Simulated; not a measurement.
Input:

Input:
```yaml
crystal:
  lattice:
    - [3.2466284806, 0.0, 0.0]
    - [-1.6233142403, 2.8116627409, 0.0]
    - [0.0, 0.0, 5.1518399317]
  atoms:
    - { symbol: Zr, position: [0.3333333333, 0.6666666667, 0.75] }
    - { symbol: Zr, position: [0.6666666667, 0.3333333333, 0.25] }
kpoints:
  mp_grid: { grid: [14, 14, 8] }
  band_path:
    path:
      - [[0.0, 0.0, 0.0], [0.5, 0.0, 0.0], [0.3333333333, 0.3333333333, 0.0], [0.0, 0.0, 0.0], [0.0, 0.0, 0.5], [0.5, 0.0, 0.5], [0.3333333333, 0.3333333333, 0.5], [0.0, 0.0, 0.5]]  # Γ-M-K-Γ-A-L-H-A
      - [[0.5, 0.0, 0.5], [0.5, 0.0, 0.0]]  # L-M
      - [[0.3333333333, 0.3333333333, 0.5], [0.3333333333, 0.3333333333, 0.0]]  # H-K
    npoints: 12
hamiltonian:
  xc: r2scan
  pseudopotentials: { kind: paw }
scf:
  n_extra_bands: 8
  convergence: { dr2_threshold: 0.0000000001 }
  occupations: { method: gaussian, width: 0.1 }
checkpoint: { write: metal.run }
output:
  forces: true
  stress: true
  eigenvalues: true
  cutoff_correction: 700 eV
  dos:
    e_range: [-15.0, 12.0]
    de: 0.05
    nscf_kmesh: { grid: [22, 22, 12] }
    projected: { site_lists: { cell: [Zr] } }
```

Output (shortened):

```
Pseudopotential: Zr, paw, valence charge 12
Functional definition: r2SCAN
Crystal: 2 atoms, lattice volume = 47.028 Å³
Basis set: ecut = 500 eV, 1177 PW (Γ), exchange–correlation on 96×96×160 points (64 copies of the dense FFT grid, shifted against one another)
Bands: 20, of which v1, the nominal top of the filled ones, is band 12 counted from 1 (11 counted from 0)
Symmetry: 24 space group operations
Space group: P63/mmc (ITA 194), of the structure as read, at distance tolerance 3.6e-5 Å
k-points: 120 of 1568
SCF iter   1: F=—  HF=-8389.990192 eV  |F-HF|=—  |Δ(HF+E_count)|=         —  Δρ=7.40e-3  dr2=2.01e-2  dr2_τ=9.88e-3  ethr=1.77e-3  ⟨swp⟩=5.0  Hψ=9917  notcnv=0  defer=4
preconditioner: auto → none
SCF iter   2: F=—  HF=-8390.048690 eV  |F-HF|=—  |Δ(HF+E_count)|=   5.85e-2  Δρ=4.94e-3  dr2=8.84e-3  dr2_τ=4.50e-4  ethr=8.36e-5  ⟨swp⟩=2.1  Hψ=5494  notcnv=0  defer=240
SCF iter   3: F=—  HF=-8390.049816 eV  |F-HF|=—  |Δ(HF+E_count)|=   1.13e-3  Δρ=4.73e-4  dr2=7.42e-5  dr2_τ=3.36e-5  ethr=3.68e-5  ⟨swp⟩=2.0  Hψ=3289  notcnv=0  defer=240
SCF iter   4: F=—  HF=-8390.049973 eV  |F-HF|=—  |Δ(HF+E_count)|=   1.57e-4  Δρ=1.20e-4  dr2=3.49e-6  dr2_τ=6.34e-7  ethr=3.09e-7  ⟨swp⟩=2.5  Hψ=3607  notcnv=0  defer=240
SCF iter   5: F=—  HF=-8390.049981 eV  |F-HF|=—  |Δ(HF+E_count)|=   8.13e-6  Δρ=3.34e-5  dr2=2.24e-7  dr2_τ=2.35e-8  ethr=1.45e-8  ⟨swp⟩=2.0  Hψ=3561  notcnv=0  defer=240
SCF iter   6: F=—  HF=-8390.049981 eV  |F-HF|=—  |Δ(HF+E_count)|=   2.97e-7  Δρ=7.44e-6  dr2=1.85e-8  dr2_τ=6.43e-10  ethr=9.34e-10  ⟨swp⟩=2.8  Hψ=3657  notcnv=0  defer=240
SCF iter   7: F=—  HF=-8390.049981 eV  |F-HF|=—  |Δ(HF+E_count)|=   1.23e-8  Δρ=9.79e-7  dr2=2.64e-10  dr2_τ=2.35e-11  ethr=7.72e-11  ⟨swp⟩=2.9  Hψ=3480  notcnv=0  defer=240
SCF iter   8: F=-8390.049981 eV  HF=-8390.049981 eV  |F-HF|=1.09e-11  |Δ(HF+E_count)|=  2.49e-10  Δρ=1.09e-7  dr2=2.27e-12  dr2_τ=6.19e-13  ethr=1.00e-12  ⟨swp⟩=8.3  Hψ=9415  notcnv=0
SCF 1 converged in 8 iterations: F = -8390.049981 eV  dr2 = 2.27e-12
NSCF: frozen V_eff on 111 k-points
NSCF: frozen V_eff on 364 k-points
SCF converged after 8 iterations
Free energy (F): -8390.049981 eV
Harris-Foulkes:  -8390.049981 eV  (|F-HF|=1.09e-11)
Internal energy: -8390.042726 eV  (E = F + TS)
E sigma→0 (E₀):  -8390.046353 eV
Entropy (-TS):   -0.007256 eV (-3.628 meV/atom)
Estimated correction to a cutoff of 700 eV: -0.005689 eV
Fermi energy:    13.910255 eV
--- Per-component energies (eV) ---
  E_band       = -216.839351
  E_kinetic    = 663.009177
  E_local      = -1258.455313  (includes V_loc(G=0)·N_el)
  E_nonlocal   = 159.865405
  E_hartree    = 388.205207
  E_xc         = -310.186998
  E_vxc        = -420.387436  (∫ρ·V_xc dr)
  E_paw        = -5942.021116  (= ΣΔE_a)
  E_vpaw       = -162.064992  (= ΣTr[D̂ρ^β])
  E_aug_tail   = 0.000018  (compensation charges beyond the density's cutoff)
  E_vtau       = 24.783384  (kinetic-family band-sum trace: ∫τ·v_τ [+ j·A + Jᵃ·Aᵃ] dr)
  E_ewald      = -2090.129623
  E_core_change = -0.329483  (= ΣΔE_core)
  E_smearing   = -0.007256  (= −TS)
  E_closure    = 0.000000  (closes the sum)
  Σ components = -8390.049981   (vs F -8390.049981, Δ=0.00e0)
  [band-id]    e_kinetic+e_local+e_nonlocal+2·e_hartree+e_vxc+e_vpaw+e_augmentation_tail+e_vtau = -216.839343   (vs E_band -216.839351, Δ=7.37e-6)
--- Forces (eV/Å), atoms counted from 1 ---
  atom   1  Zr     0.00000000     0.00000000     0.00000000
  atom   2  Zr     0.00000000     0.00000000     0.00000000
  max |Σ_I F_I| component: 9.25e-18 eV/Å
--- Stress (GPa, compression-positive) ---
        0.000270       0.000000       0.000000
        0.000000       0.000270       0.000000
        0.000000       0.000000      -0.000612
  P = ⅓ Tr σ =  0.0000 GPa ( 0.000 kbar)
--- Band table (eV; the first three rows and the last of 120) ---
  k-point 0: bands = ["-36.6821", "-36.5194", "-14.5298", "-13.6361", "-13.6361", "-13.4959", "-13.4926", "-13.4926", "7.9098", "10.7216", "14.8566", "14.8566", "14.9251", "15.0533", "15.6010", "15.6010", "16.2322", "16.2322", "18.5508", "18.5508"]
  k-point 1: bands = ["-36.6760", "-36.5257", "-14.4929", "-13.6307", "-13.6307", "-13.5381", "-13.4981", "-13.4981", "8.0464", "10.7098", "14.6879", "14.7869", "14.7869", "14.9387", "15.4953", "15.4953", "16.4374", "16.4374", "18.5971", "18.5971"]
  k-point 2: bands = ["-36.6586", "-36.5436", "-14.3870", "-13.6568", "-13.6153", "-13.6153", "-13.5138", "-13.5138", "8.4383", "10.6141", "14.2008", "14.6332", "14.6855", "14.6855", "15.2466", "15.2466", "16.9266", "16.9266", "18.6338", "18.6338"]
  k-point 119: bands = ["-36.5044", "-36.5044", "-14.3002", "-14.3002", "-14.0240", "-14.0240", "-13.6555", "-13.6555", "12.1699", "12.1699", "12.8049", "12.8049", "13.7387", "13.7387", "16.1398", "16.1398", "18.5007", "18.5007", "21.9690", "21.9690"]
```

Cost: very roughly 40 core-seconds on shared cores.

Space group P6_3/mmc (hcp (Mg type)). Symmetry was held in the r²SCAN relaxation. No spin polarisation was allowed. Spin–orbit coupling is left out wherever it is not named.

Potentials: the later of the program's two PAW sets.

The program is a plane-wave DFT code.
